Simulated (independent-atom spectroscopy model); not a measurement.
## DyRh₃C: ion backscattering

Material: DyRh₃C, density 11.245 g/cm³ (from a DFT-relaxed cell). Simulated ion backscattering from a thin film (Rutherford cross sections with L'Ecuyer screening, mean atomic weights, no energy loss or resonances); ideal resolution, and atoms about as light as the ion give no peak.

Conditions: 2.3 MeV ⁴He ions, scattering angle 170°.

| energy (keV) | assignment | relative intensity | kinematic factor | cross section (b/sr) |
| --- | --- | --- | --- | --- |
| 581 | C | 0.47 | 0.2526 | 0.0284 |
| 1971 | Rh | 100.0 | 0.8569 | 1.99 |
| 2086 | Dy | 71.5 | 0.9068 | 4.28 |

**Question.** How do the shares of the listed intensity compare with the atomic fractions?

**Answer.** Rh: 58.1 % of the intensity, 60.0 % of the atoms; Dy: 41.6 % of the intensity, 20.0 % of the atoms; C: 0.3 % of the intensity, 20.0 % of the atoms. The Rutherford cross section grows roughly as Z².
